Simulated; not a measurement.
AlN:
```
CELL_PARAMETERS angstrom
      0.00000     2.03528     2.03528
      2.03528     0.00000     2.03528
      2.03528     2.03528     0.00000
ATOMIC_POSITIONS crystal
  Al 0.00000 0.00000 0.00000
  N  0.50000 0.50000 0.50000
```

Cartesian axes are those of the cell as given.

Task: Give the high-frequency dielectric tensor and the Born effective charge tensors of the independent atoms from DFPT, the unnamed program at the PBE level (PAW).

Result: 
ε∞:
```
5.19  0.00  0.00
0.00  5.19  0.00
0.00  0.00  5.19
```
Z* of atom 1 (Al), rows: field, columns: displacement, in e:
```
2.99  0.00  0.00
0.00  2.99  0.00
0.00  0.00  2.99
```
Z* of atom 2 (N), rows: field, columns: displacement, in e:
```
-2.99   0.00   0.00
 0.00  -2.99   0.00
 0.00   0.00  -2.99
```

Static charges for comparison (Bader): Al1 +2.49, N2 -2.49 e. Born charges measure polarisation by displacement and can exceed these by far.

Space group Fm-3m (rock salt). This is a known high-pressure phase of the composition, computed here at zero pressure and temperature. Symmetry was held in the PBE relaxation; whether a distortion lowers the energy is not shown.

Potentials: the later of the program's two PAW sets.
